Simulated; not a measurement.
Task: Cs₂PtC₂ in space group P-3m1 (No. 164; Cs on 2d, Pt on 1a, C on 2c) is relaxed with the unnamed program at the r²SCAN level (PAW). What lattice parameters of the conventional cell result?

Result: a = 5.687 Å, c = 5.220 Å.

Task: Give the free coordinates with the occupied sites.

Result: In one choice of origin and axes:

```tsv
atom	site	symmetry	x	y	z
Cs	2d	3m.	0.3333	0.6667	0.2751
Pt	1a	-3m.	0.0000	0.0000	0.0000
C	2c	3m.	0.0000	0.0000	0.3788
```

Task: Is it a metal or does it have a gap at this level?

Result: A gap of 1.37 eV, indirect.

The first step of the workflow began from a Materials Project structure, measured or hypothetical; the Crystallography Open Database files this formula in space group No. 164, but the cells were not matched. Whether it is the stable phase at ambient conditions was not checked. The cell was relaxed with r²SCAN under the symmetry of its start; whether a distortion lowers the energy is not shown. The run is not spin-polarised. Scalar-relativistic: spin–orbit coupling is off unless named, which matters more the heavier the elements.

Potentials: the later of the program's two PAW sets.
